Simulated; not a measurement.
SiGe:
Space group P6₃mc (No. 186); a = 3.901 Å, b = 3.901 Å, c = 6.442 Å, α = 90.00°, β = 90.00°, γ = 120.00°

| atom | site | symmetry | x | y | z |
|---|---|---|---|---|---|
| Si | 2b | 3m. | 0.3333 | 0.6667 | 0.3746 |
| Ge | 2b | 3m. | 0.3333 | 0.6667 | 0.0004 |

Relaxed at zero pressure with PBEsol in a plane-wave PAW code.

Question: The volume is raised by 9 % and shape and atoms relax at that volume. What pressure results, and how do the axes share the change?

Answer: -5.7 GPa; a 2.9 %, b 2.9 %, c 2.9 %; the energy rises by 37 meV/atom.

Question: The gap sampled on the k-mesh is 0.35 eV before. And after?

Answer: 0.17 eV.

Question: Give the new structure.

Answer: 
Space group P6₃mc (No. 186); a = 4.0156 Å, b = 4.0156 Å, c = 6.6259 Å, α = 90.00°, β = 90.00°, γ = 120.00°

```
atom  site  symmetry       x       y       z
----  ----  --------  ------  ------  ------
Si      2b       3m.  0.3333  0.6667  0.3748
Ge      2b       3m.  0.3333  0.6667  0.0002
```

The phase is kept; no other phase was compared at this pressure.

Space group P6_3mc (wurtzite). The first step of the workflow began from a Materials Project structure, measured or hypothetical; the Crystallography Open Database copy checked does not list it. Its standing as an ambient phase is unchecked. Symmetry was held in the PBEsol relaxation; its stability against distortions is not shown here. Spin–orbit coupling is left out wherever it is not named.

Potentials: the earlier of the program's two PAW sets. The files were generated under PBE; for other functionals the program regenerates the frozen cores, and for LDA and PBEsol the local potential too.
